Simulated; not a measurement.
Ag (fcc (Cu type)), relaxed and computed with several functionals (plane waves, PAW).

| functional | a (Å) | B₀ by P(V) fit (GPa) |
|---|---|---|
| PBE | 4.148 | 90.1 |
| LDA | 4.002 | 138 |
| PBEsol | 4.053 | 118 |
| r²SCAN | 4.105 | 102 |

All cells were relaxed under the symmetry of their starts (and spin orders); stability against distortions was not tested throughout. Rows with no word on spin ran without spin polarisation. Spin–orbit coupling is left out wherever it is not named.

Potentials: the earlier of the program's two PAW sets. The files were generated under PBE; for other functionals the program regenerates the frozen cores, and for LDA and PBEsol the local potential too.

The program is a plane-wave DFT code.
